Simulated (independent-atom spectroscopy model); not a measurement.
**AlV₂C: electron backscattering and penetration**

Material: AlV₂C, density 4.943 g/cm³ (from a DFT-relaxed cell). Monte Carlo simulation with 6000 electron tracks, free-atom Dirac elastic cross sections and the Joy-Luo stopping power; no straggling, secondaries or channelling.

Input settings:

```yaml
task: "sem"
elements: ["Al", "V", "C"]
counts: [1, 2, 1]
density: 4.943   # g/cm^3
beam_energy: [7, 20, 25]   # keV
tilt: 60   # deg
```

Beam tilt 60° from the normal.

```
beam (keV)  backscatter coefficient  mean exit energy / beam energy  depth holding 99 % of tracks (nm)  median deposition depth (nm)  radius holding 90 % of exits (nm)
         7                     0.44                            0.73                                280                            73                                190
        20                     0.44                            0.75                               1600                           460                               1200
        25                     0.44                            0.75                               2400                           660                               1600
```

Run: 1.6 s of CPU time on 1 thread of Intel(R) Xeon(R) Processor @ 2.60GHz (shared host), peak memory 0.87 GiB.
